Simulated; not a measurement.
Hf2CF2:
```xyz
5
Lattice="3.2745 0.0000 0.0000 -1.6373 2.8358 0.0000 0.0000 0.0000 37.0000" Properties=species:S:1:pos:R:3 pbc="T T F"
F      0.0000     1.8905    15.9479
Hf     1.6373     0.9453    17.2996
C      0.0000     0.0000    18.5000
Hf     0.0000     1.8905    19.7004
F      1.6373     0.9453    21.0521
```
Free-standing layer in the xy plane with vacuum along z and no interaction between images.

Relaxed with PBE. Special points in fractions of this cell's reciprocal vectors: Γ (0.000, 0.000, 0.000); M (0.500, 0.000, 0.000); K (0.333, 0.333, 0.000).

Question: List the band energies nearest the Fermi level at these points for the unnamed program at the PBE level (PAW).

Answer: In eV from the Fermi level; about four levels below and three above (degenerate sets whole), none deeper than 8.9 eV; points with the same levels are listed once.

```tsv
k	below	above
Γ	-7.22 -7.22 -4.90 -3.43 -3.43	0.20 0.20 0.59
M	-5.18 -3.80 -3.45 -2.36	2.50 3.15 3.46
K	-7.32 -7.32 -4.82 -4.82 -3.79	0.41 1.19 1.19
```

Space group P-3m1 (M2XT2 MXene (fcc sites)-type). The layer was typed in or built on a layer type; whether it exists free-standing was not checked. The PBE relaxation kept the symmetry of its start; its stability against distortions is not shown here. The run is not spin-polarised. Scalar-relativistic: spin–orbit coupling is off unless named, which matters more the heavier the elements.

Potentials: the later of the program's two PAW sets.
